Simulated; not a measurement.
An input and the part of its output that reports the observables at the nuclei.

The cell is a Materials Project structure (computed, not necessarily an observed phase), atoms as given.

```yaml
crystal:
  lattice:
    - [5.420504, 0.0, 0.0]
    - [0.333128, 5.582302, 0.0]
    - [0.013831, 0.109936, 9.561451]
  atoms:
    - { symbol: V, position: [0.054827, 0.044687, 0.009717] }
    - { symbol: V, position: [0.549041, 0.475, 0.991596] }
    - { symbol: V, position: [0.455622, 0.962534, 0.505372] }
    - { symbol: V, position: [0.965444, 0.453382, 0.494191] }
    - { symbol: O, position: [0.221024, 0.275481, 0.037166] }
    - { symbol: O, position: [0.802665, 0.227339, 0.466955] }
    - { symbol: O, position: [0.227626, 0.796717, 0.531541] }
    - { symbol: O, position: [0.72558, 0.225789, 0.969779] }
    - { symbol: F, position: [0.28271, 0.795451, 0.033539] }
    - { symbol: F, position: [0.432878, 0.043665, 0.325804] }
    - { symbol: F, position: [0.554102, 0.503663, 0.175474] }
    - { symbol: F, position: [0.093922, 0.515433, 0.328035] }
    - { symbol: F, position: [0.910067, 0.975776, 0.170604] }
    - { symbol: F, position: [0.276682, 0.27597, 0.543207] }
    - { symbol: F, position: [0.708161, 0.713173, 0.456782] }
    - { symbol: F, position: [0.058046, 0.007843, 0.826141] }
    - { symbol: F, position: [0.922999, 0.515823, 0.674082] }
    - { symbol: F, position: [0.395913, 0.512305, 0.828695] }
    - { symbol: F, position: [0.593377, 0.98666, 0.672217] }
    - { symbol: F, position: [0.769318, 0.693313, 0.959102] }
kpoints:
  mp_grid: { grid: [4, 4, 2] }
scf:
  occupations: { method: fermi_dirac, width: 0.02 }
hamiltonian:
  xc: r2scan
  pseudopotentials: { kind: paw }
output:
  forces: true
  stress: true
  populations: true
  efg:
    quadrupole_moments_barn: { V: -0.052, O: -0.02558 }
    contact_densities: true
```

```sh
dft run input.yaml --threads 1 --pin off --max-ram 2560MiB --backend cpu --events-out ev --progress --plain --runs-dir out
```

Of the output, the block on the nuclei alone is shown; the set-up, the SCF iterations, energies, forces and stress are cut. 

```
--- PAW observables at the nuclei: V_zz in 10²¹ V/m², potentials from the cell's mean, atoms counted from 1 ---
  atom   1  V  V_zz =    -6.454310   η = 0.6485   by run symmetry: allowed   C_q = +8.1154 MHz
            electrostatic potential = -2679.613254 V   contact ρ = 65947.027721 e/Å³
  atom   2  V  V_zz =    -7.707816   η = 0.8660   by run symmetry: allowed   C_q = +9.6915 MHz
            electrostatic potential = -2679.409220 V   contact ρ = 65947.066108 e/Å³
  atom   3  V  V_zz =   +10.197137   η = 0.6070   by run symmetry: allowed   C_q = -12.8214 MHz
            electrostatic potential = -2679.617661 V   contact ρ = 65944.985652 e/Å³
  atom   4  V  V_zz =   +10.168364   η = 0.6408   by run symmetry: allowed   C_q = -12.7852 MHz
            electrostatic potential = -2679.618727 V   contact ρ = 65944.987023 e/Å³
  atom   5  O  V_zz =    -4.177121   η = 0.3074   by run symmetry: allowed   C_q = +2.5836 MHz
            electrostatic potential = -615.988395 V   contact ρ = 2155.931916 e/Å³
  atom   6  O  V_zz =    +4.001884   η = 0.9623   by run symmetry: allowed   C_q = -2.4753 MHz
            electrostatic potential = -616.048254 V   contact ρ = 2157.324248 e/Å³
  atom   7  O  V_zz =    +3.916918   η = 0.9853   by run symmetry: allowed   C_q = -2.4227 MHz
            electrostatic potential = -616.054167 V   contact ρ = 2157.317342 e/Å³
  atom   8  O  V_zz =    -3.824668   η = 0.6489   by run symmetry: allowed   C_q = +2.3656 MHz
            electrostatic potential = -615.924964 V   contact ρ = 2155.331016 e/Å³
  atom   9  F  V_zz =   +11.784004   η = 0.0675   by run symmetry: allowed
            electrostatic potential = -733.245655 V   contact ρ = 3121.197482 e/Å³
  atom  10  F  V_zz =    +7.555074   η = 0.9679   by run symmetry: allowed
            electrostatic potential = -733.659076 V   contact ρ = 3122.804076 e/Å³
  atom  11  F  V_zz =    +8.622556   η = 0.5384   by run symmetry: allowed
            electrostatic potential = -733.605257 V   contact ρ = 3122.965754 e/Å³
  atom  12  F  V_zz =    -7.574909   η = 0.9338   by run symmetry: allowed
            electrostatic potential = -733.664013 V   contact ρ = 3122.859278 e/Å³
  atom  13  F  V_zz =    +8.740425   η = 0.4175   by run symmetry: allowed
            electrostatic potential = -733.692450 V   contact ρ = 3122.848448 e/Å³
  atom  14  F  V_zz =   +13.366962   η = 0.3262   by run symmetry: allowed
            electrostatic potential = -732.856150 V   contact ρ = 3120.536097 e/Å³
  atom  15  F  V_zz =   +14.633456   η = 0.0361   by run symmetry: allowed
            electrostatic potential = -732.853259 V   contact ρ = 3120.194176 e/Å³
  atom  16  F  V_zz =    +8.458990   η = 0.4299   by run symmetry: allowed
            electrostatic potential = -733.634574 V   contact ρ = 3122.908925 e/Å³
  atom  17  F  V_zz =    +7.344073   η = 0.9870   by run symmetry: allowed
            electrostatic potential = -733.654116 V   contact ρ = 3122.835832 e/Å³
  atom  18  F  V_zz =    +8.845546   η = 0.4710   by run symmetry: allowed
            electrostatic potential = -733.605662 V   contact ρ = 3122.896088 e/Å³
  atom  19  F  V_zz =    -7.706473   η = 0.9111   by run symmetry: allowed
            electrostatic potential = -733.648298 V   contact ρ = 3122.848538 e/Å³
  atom  20  F  V_zz =   +10.577654   η = 0.0550   by run symmetry: allowed
            electrostatic potential = -733.154952 V   contact ρ = 3122.169555 e/Å³
```

Hardware: 1 thread of Intel Xeon 6975P-C (Granite Rapids) (x86_64; 16 cores open to the job, memory cap 2.5 GiB, no GPU), a shared host with a load of 0.3 a core. Wall time 1.7 min, CPU time 87 s, peak memory 1.2 GiB.

At this cell the r2SCAN pressure is -8 GPa, so with r2SCAN the cell would shrink if it were relaxed. The entry's cell may itself be off. The largest force is 1.9 eV/Å, so the atoms aren't at the calculated equilibrium and relaxing them would move these values.
